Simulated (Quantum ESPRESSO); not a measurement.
# Cs2LiYCl6 (changed cell): field gradients at the nuclei

```
CELL_PARAMETERS angstrom
      0.00000     5.26069     5.42011
      5.26069     0.00000     5.42011
      5.26069     5.26069     0.00000
ATOMIC_POSITIONS crystal
  Cs 0.75000 0.75000 0.75000
  Cs 0.25000 0.25000 0.25000
  Li 0.50000 0.50000 0.50000
  Y  0.00000 0.00000 0.00000
  Cl 0.74869 0.25131 0.25131
  Cl 0.25131 0.74869 0.74869
  Cl 0.25131 0.74869 0.25131
  Cl 0.74869 0.25131 0.74869
  Cl 0.24448 0.24448 0.75552
  Cl 0.75552 0.75552 0.24448
```
The cell was made here from a computed Materials Project entry: strained by +2 % along the cube axis and by -1 % across it, atoms relaxed (PBE without dispersion, pw.x of a modified build of Quantum ESPRESSO, symmetry kept). The parent is Cs2LiYCl6 in Fm-3m; whether this form has been observed was not checked. Stability against distortions was not tested. The run has no spin polarisation.

Convention: |Vzz| is the largest principal value, η_Q = (Vxx − Vyy)/Vzz, |C_Q| = |eQVzz/h|. Cores are frozen. Against all-electron runs on small test molecules, this scheme's |Vzz| missed by −3 to −9 % on Cl.

Quadrupole moments taken as inputs (sizes, barn, from the tables of PySCF and pymatgen): ¹³³Cs 0.00343, ⁷Li 0.0401, ³⁵Cl 0.0817.

Q: What do the calculations give at each independent site (field gradients by the PAW reconstruction of the field gradient on a scalar-relativistic PBE ground state (Quantum ESPRESSO, JTH datasets), 25 Ha, k-mesh 4×4×4 through Γ)?

A: 
| site | site symmetry | Vzz (a.u.) | η_Q | ∣C_Q∣ (MHz) |
|---|---|---|---|---|
| Cs (atoms 1, 2) | -4m2 | under 0.02 | – | under 0.016 (¹³³Cs) |
| Li (atom 3) | 4/mmm | under 0.02 | – | under 0.19 (⁷Li) |
| Y (atom 4) | 4/mmm | under 0.02 | – | – |
| Cl1 (atoms 5, 6, 7, 8) | m2m | 0.519 | 0.08 | 9.96 (³⁵Cl) |
| Cl2 (atoms 9, 10) | 4mm | 0.485 | 0.00 | 9.30 (³⁵Cl) |
